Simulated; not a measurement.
InGaP₂:
```
InGaP2
1.0
    2.02674     1.17014     6.64481
   -2.02674     1.17014     6.64481
    0.00000    -2.34027     6.64481
In Ga P
1 1 2
Direct
  0.49949   0.49949   0.49949
  0.99978   0.99978   0.99978
  0.88050   0.88050   0.88050
  0.37024   0.37024   0.37024
```

Relaxed with PBE. Special points in fractions of this cell's reciprocal vectors: Γ (0.000, 0.000, 0.000); T (0.500, 0.500, 0.500); H2 (0.813, 0.187, 0.500); H0 (0.500, -0.187, 0.187); L (0.500, 0.000, 0.000); S0 (0.344, -0.344, 0.000); S2 (0.656, 0.000, 0.344); F (0.500, 0.000, 0.500).

List the band energies nearest the valence-band maximum at these points for PBE in a plane-wave PAW code.

In eV from the valence-band maximum; about four levels below and three above (degenerate sets whole), none deeper than 8.9 eV; points with the same levels are listed once.

```tsv
k	below	above
Γ	-1.16 -1.16 -0.20 0.00 0.00	0.53 1.61 3.81 3.81
T	-0.96 -0.96 -0.37 -0.37	1.14 2.34 4.28 4.28
H2	-3.50 -3.22 -2.07 -1.84	2.58 2.69 4.66
L	-3.00 -2.86 -2.11 -1.58	2.00 2.86 4.30
S0	-3.62 -3.16 -2.17 -1.83	2.36 3.44 4.16
F	-2.49 -2.47 -1.10 -0.99	1.23 1.71 2.02
```

Space group R3m. The first step of the workflow began from a Materials Project structure, measured or hypothetical; the Crystallography Open Database copy checked does not list it. With In and Ga taken as one species the cell has the higher symmetry F-43m, so it may be an ordered model of a mixed-site phase. Its standing as an ambient phase is unchecked. Symmetry was held in the PBE relaxation; whether a distortion lowers the energy is not shown. Spin–orbit coupling is left out wherever it is not named.

Potentials: the later of the program's two PAW sets.
